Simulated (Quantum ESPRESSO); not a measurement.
# PSiF3O3: one run as intended and one with a planted mistake

A calculation, not a measurement. The program is pw.x of Quantum ESPRESSO 7.5 (plane-wave density functional theory). The cell is made up: 8 atoms on a quartz lattice with one site empty, with randomly drawn elements, strain and displacements, not relaxed. PseudoDojo standard norm-conserving files (v0.5 for PBE, v0.4.1 for LDA and PBEsol) set the functional; there is no spin polarisation, spin-orbit coupling or dispersion term, and the masses in the input are unused placeholders.

Intended input:

```
&control calculation='scf', pseudo_dir='./dojo.nc.sr.pbe.v0_5.standard.upf', outdir='./o', disk_io='low', tprnfor=.true., tstress=.true. /
&system ibrav=0, nat=8, ntyp=4, nbnd=30, ecutwfc=84.00895049, nosym=.true., tot_charge=0,
 occupations='smearing', smearing='fd', degauss=0.0018374661
/
&electrons conv_thr=7.350e-09, electron_maxstep=60, /
ATOMIC_SPECIES
F 1.0 F.upf
O 1.0 O.upf
P 1.0 P.upf
Si 1.0 Si.upf
CELL_PARAMETERS angstrom
5.0185 0.0008 -0.0255
-2.5085 4.315 0.0218
-0.0283 0.0116 5.6464
ATOMIC_POSITIONS angstrom
P -1.2178 1.9534 1.8864
Si 1.3057 2.3612 0.0437
F 1.3699 1.1824 4.4096
O 3.3502 0.6118 2.5683
O 2.8394 2.5402 0.6511
F 0.2689 1.7902 1.2239
O -1.081 3.1195 3.0702
F 0.7691 3.6666 4.9574
K_POINTS automatic
5 5 4 1 1 1
```

The log is shortened where brackets say so; the opening notice, blank lines, dates and the lines on written files are dropped, and the path of the files is cut. It prints rydbergs, bohrs and kilobars, and counts compression as positive stress. Where no state is partly filled, the Fermi energy that it prints is only some level between the filled and the empty states on the mesh, and need not lie in the true gap.

Log of the intended run:

```
     Program PWSCF v.7.5
     Parallel version (MPI & OpenMP), running on       4 processor cores
     Number of MPI processes:                 4
     Threads/MPI process:                     1
     [start-up lines left out]
     bravais-lattice index     =            0
     lattice parameter (alat)  =       9.4837  a.u.
     unit-cell volume          =     825.1830 (a.u.)^3
     number of atoms/cell      =            8
     number of atomic types    =            4
     number of electrons       =        48.00
     number of Kohn-Sham states=           30
     kinetic-energy cutoff     =      84.0090  Ry
     charge density cutoff     =     336.0358  Ry
     scf convergence threshold =      7.3E-09
     mixing beta               =       0.7000
     number of iterations used =            8  plain     mixing
     Exchange-correlation= PBE
                           (   1   4   3   4   0   0   0)
     [axes and pseudopotential details left out]
   Cartesian axes
     site n.     atom                  positions (alat units)
         1        P      tau(   1) = (  -0.2426590   0.3892348   0.3758844  )
         2        Si     tau(   2) = (   0.2601740   0.4704931   0.0087077  )
         3        F      tau(   3) = (   0.2729665   0.2356052   0.8786576  )
         4        O      tau(   4) = (   0.6675614   0.1219074   0.5117599  )
         5        O      tau(   5) = (   0.5657793   0.5061606   0.1297383  )
         6        F      tau(   6) = (   0.0535811   0.3567155   0.2438745  )
         7        O      tau(   7) = (  -0.2154002   0.6215920   0.6117685  )
         8        F      tau(   8) = (   0.1532510   0.7306073   0.9878123  )
     number of k points=    50  Fermi-Dirac smearing, width (Ry)=  0.0018
                       cart. coord. in units 2pi/alat
        k(    1) = (   0.1005388   0.1741907   0.1112470), wk =   0.0400000
        k(    2) = (   0.1016680   0.1737245   0.3334556), wk =   0.0400000
     [further k points left out]
     Dense  grid:    85861 G-vectors     FFT dimensions: (  60,  60,  64)
     Estimated max dynamical RAM per process >     172.56 MB
     Estimated total dynamical RAM >     627.37 MB
     Initial potential from superposition of free atoms
     starting charge      47.9992, renormalised to      48.0000
     Starting wfcs are   32 randomized atomic wfcs
     total cpu time spent up to now is        4.5 secs
     per-process dynamical memory:   134.8 Mb
     Self-consistent Calculation
     iteration #  1     ecut=    84.01 Ry     beta= 0.70
     Davidson diagonalization with overlap
     ethr =  1.00E-02,  avg # of iterations =  3.0
     total cpu time spent up to now is       13.2 secs
     total energy              =    -268.52932442 Ry
     estimated scf accuracy    <       2.15325224 Ry
     iteration #  2     ecut=    84.01 Ry     beta= 0.70
     Davidson diagonalization with overlap
     ethr =  4.49E-03,  avg # of iterations =  3.1
     total cpu time spent up to now is       21.5 secs
     total energy              =    -267.61130341 Ry
     estimated scf accuracy    <       9.55168211 Ry
     [iterations 3 to 11 left out]
     iteration # 12     ecut=    84.01 Ry     beta= 0.70
     Davidson diagonalization with overlap
     ethr =  5.26E-10,  avg # of iterations =  2.7
     total cpu time spent up to now is       96.0 secs
     total energy              =    -269.57506342 Ry
     estimated scf accuracy    <       0.00000007 Ry
     iteration # 13     ecut=    84.01 Ry     beta= 0.70
     Davidson diagonalization with overlap
     ethr =  1.41E-10,  avg # of iterations =  2.0
     total cpu time spent up to now is      102.7 secs
     End of self-consistent calculation
     [lines on levels left out]
     the Fermi energy is     3.1026 ev
!    total energy              =    -269.57506344 Ry
     estimated scf accuracy    <          6.4E-09 Ry
     smearing contrib. (-TS)   =      -0.00000000 Ry
     internal energy E=F+TS    =    -269.57506344 Ry
     The total energy is F=E-TS. E is the sum of the following terms:
     one-electron contribution =    -152.90051903 Ry
     hartree contribution      =      99.09742869 Ry
     xc contribution           =     -65.33324823 Ry
     ewald contribution        =    -150.43872487 Ry
     convergence has been achieved in  13 iterations
     Forces acting on atoms (cartesian axes, Ry/au):
     atom    1 type  3   force =    -0.26142509    0.06608560    0.44975003
     atom    2 type  4   force =     0.13202723   -0.06218587   -0.20342783
     atom    3 type  1   force =    -0.03045910    0.10251347    0.14430177
     atom    4 type  2   force =     0.06983971    0.10663176   -0.16457961
     atom    5 type  2   force =    -0.01746116   -0.02393064   -0.00830773
     atom    6 type  1   force =     0.10865366   -0.02512768   -0.06535296
     atom    7 type  2   force =    -0.00440676   -0.14461874   -0.20653124
     atom    8 type  1   force =     0.00323150   -0.01936790    0.05414757
     Total force =     0.705565     Total SCF correction =     0.000109
     Computing stress (Cartesian axis) and pressure
          total   stress  (Ry/bohr**3)                   (kbar)     P=      -81.39
   0.00028693  -0.00001397  -0.00035873           42.21       -2.06      -52.77
  -0.00001397  -0.00087111  -0.00038642           -2.06     -128.14      -56.84
  -0.00035873  -0.00038642  -0.00107555          -52.77      -56.84     -158.22
     init_run     :      4.05s CPU      4.33s WALL (       1 calls)
     electrons    :     97.15s CPU     98.27s WALL (       1 calls)
     forces       :      1.55s CPU      1.60s WALL (       1 calls)
     stress       :      4.40s CPU      4.41s WALL (       1 calls)
     [timing details left out]
     PWSCF        :   1m47.35s CPU   1m48.90s WALL
     JOB DONE.
```

A second run has one planted mistake: the cell and the positions are scaled by a wrong factor. The input lines that differ, file-writing options aside:

```
- 5.0185 0.0008 -0.0255
+ 5.1003 0.0008 -0.0259
- -2.5085 4.315 0.0218
+ -2.5494 4.3853 0.0222
- -0.0283 0.0116 5.6464
+ -0.0288 0.0118 5.7384
- P -1.2178 1.9534 1.8864
+ P -1.2377 1.9852 1.9171
- Si 1.3057 2.3612 0.0437
+ Si 1.327 2.3997 0.0444
- F 1.3699 1.1824 4.4096
+ F 1.3922 1.2017 4.4815
- O 3.3502 0.6118 2.5683
+ O 3.4048 0.6218 2.6102
- O 2.8394 2.5402 0.6511
+ O 2.8857 2.5816 0.6617
- F 0.2689 1.7902 1.2239
+ F 0.2733 1.8194 1.2438
- O -1.081 3.1195 3.0702
+ O -1.0986 3.1703 3.1202
- F 0.7691 3.6666 4.9574
+ F 0.7816 3.7264 5.0382
```

Its log:

```
     Program PWSCF v.7.5
     Parallel version (MPI & OpenMP), running on       4 processor cores
     Number of MPI processes:                 4
     Threads/MPI process:                     1
     [start-up lines left out]
     bravais-lattice index     =            0
     lattice parameter (alat)  =       9.6383  a.u.
     unit-cell volume          =     866.1819 (a.u.)^3
     number of atoms/cell      =            8
     number of atomic types    =            4
     number of electrons       =        48.00
     number of Kohn-Sham states=           30
     kinetic-energy cutoff     =      84.0090  Ry
     charge density cutoff     =     336.0358  Ry
     scf convergence threshold =      7.3E-09
     mixing beta               =       0.7000
     number of iterations used =            8  plain     mixing
     Exchange-correlation= PBE
                           (   1   4   3   4   0   0   0)
     [axes and pseudopotential details left out]
   Cartesian axes
     site n.     atom                  positions (alat units)
         1        P      tau(   1) = (  -0.2426689   0.3892270   0.3758750  )
         2        Si     tau(   2) = (   0.2601774   0.4704957   0.0087053  )
         3        F      tau(   3) = (   0.2729608   0.2356106   0.8786625  )
         4        O      tau(   4) = (   0.6675600   0.1219128   0.5117672  )
         5        O      tau(   5) = (   0.5657829   0.5061598   0.1297358  )
         6        F      tau(   6) = (   0.0535844   0.3567195   0.2438649  )
         7        O      tau(   7) = (  -0.2153963   0.6215829   0.6117600  )
         8        F      tau(   8) = (   0.1532439   0.7306143   0.9878115  )
     number of k points=    50  Fermi-Dirac smearing, width (Ry)=  0.0018
                       cart. coord. in units 2pi/alat
        k(    1) = (   0.1005389   0.1741912   0.1112480), wk =   0.0400000
        k(    2) = (   0.1016674   0.1737224   0.3334580), wk =   0.0400000
     [further k points left out]
     Dense  grid:    90035 G-vectors     FFT dimensions: (  60,  60,  64)
     Estimated max dynamical RAM per process >     180.00 MB
     Estimated total dynamical RAM >     654.05 MB
     Initial potential from superposition of free atoms
     starting charge      47.9992, renormalised to      48.0000
     Starting wfcs are   32 randomized atomic wfcs
     total cpu time spent up to now is        4.9 secs
     per-process dynamical memory:   137.0 Mb
     Self-consistent Calculation
     iteration #  1     ecut=    84.01 Ry     beta= 0.70
     Davidson diagonalization with overlap
     ethr =  1.00E-02,  avg # of iterations =  3.0
     total cpu time spent up to now is       13.7 secs
     total energy              =    -268.47139786 Ry
     estimated scf accuracy    <       2.18272815 Ry
     iteration #  2     ecut=    84.01 Ry     beta= 0.70
     Davidson diagonalization with overlap
     ethr =  4.55E-03,  avg # of iterations =  3.1
     total cpu time spent up to now is       22.4 secs
     total energy              =    -267.44453929 Ry
     estimated scf accuracy    <      10.78831930 Ry
     [iterations 3 to 12 left out]
     iteration # 13     ecut=    84.01 Ry     beta= 0.70
     Davidson diagonalization with overlap
     ethr =  1.75E-10,  avg # of iterations =  2.0
     total cpu time spent up to now is      108.0 secs
     total energy              =    -269.54778877 Ry
     estimated scf accuracy    <          9.9E-09 Ry
     iteration # 14     ecut=    84.01 Ry     beta= 0.70
     Davidson diagonalization with overlap
     ethr =  2.05E-11,  avg # of iterations =  2.0
     total cpu time spent up to now is      115.5 secs
     End of self-consistent calculation
     [lines on levels left out]
     the Fermi energy is     2.5106 ev
!    total energy              =    -269.54778877 Ry
     estimated scf accuracy    <          2.1E-09 Ry
     smearing contrib. (-TS)   =      -0.00000000 Ry
     internal energy E=F+TS    =    -269.54778877 Ry
     The total energy is F=E-TS. E is the sum of the following terms:
     one-electron contribution =    -156.91205469 Ry
     hartree contribution      =     100.53221797 Ry
     xc contribution           =     -65.14178401 Ry
     ewald contribution        =    -148.02616803 Ry
     convergence has been achieved in  14 iterations
     Forces acting on atoms (cartesian axes, Ry/au):
     atom    1 type  3   force =    -0.25628349    0.05526465    0.43559950
     atom    2 type  4   force =     0.12843289   -0.05087591   -0.19449136
     atom    3 type  1   force =    -0.02908794    0.11033885    0.14990677
     atom    4 type  2   force =     0.07431280    0.12966117   -0.16910190
     atom    5 type  2   force =    -0.02955696   -0.02972303   -0.00389954
     atom    6 type  1   force =     0.10320059   -0.01534547   -0.07057703
     atom    7 type  2   force =    -0.00464925   -0.15274098   -0.21312858
     atom    8 type  1   force =     0.01363137   -0.04657929    0.06569214
     Total force =     0.703492     Total SCF correction =     0.000082
     Computing stress (Cartesian axis) and pressure
          total   stress  (Ry/bohr**3)                   (kbar)     P=     -113.46
   0.00002247  -0.00002210  -0.00035583            3.31       -3.25      -52.34
  -0.00002210  -0.00109038  -0.00031600           -3.25     -160.40      -46.49
  -0.00035583  -0.00031600  -0.00124603          -52.34      -46.49     -183.30
     init_run     :      4.45s CPU      4.78s WALL (       1 calls)
     electrons    :    109.63s CPU    110.63s WALL (       1 calls)
     forces       :      1.40s CPU      1.41s WALL (       1 calls)
     stress       :      4.75s CPU      4.75s WALL (       1 calls)
     [timing details left out]
     PWSCF        :   2m 0.45s CPU   2m 1.86s WALL
     JOB DONE.
```

|  | intended run | run with the mistake |
| --- | --- | --- |
| free energy (eV) | -3667.756 | -3667.384 |
| smearing term -TS (eV) | 0.0000 | 0.0000 |
| pressure (GPa) | -8.14 | -11.35 |
| largest force component (eV/Å) | 11.564 | 11.200 |
| largest change of a force component (eV/Å) |  | 0.700 |
| iterations | 13 | 14 |

For scale, a rerun of the intended cell at 1437 eV and a 7 x 7 x 6 mesh moved values by no more than 0.003 eV in energy, 0.03 GPa in stress and 0.002 eV/Å in force.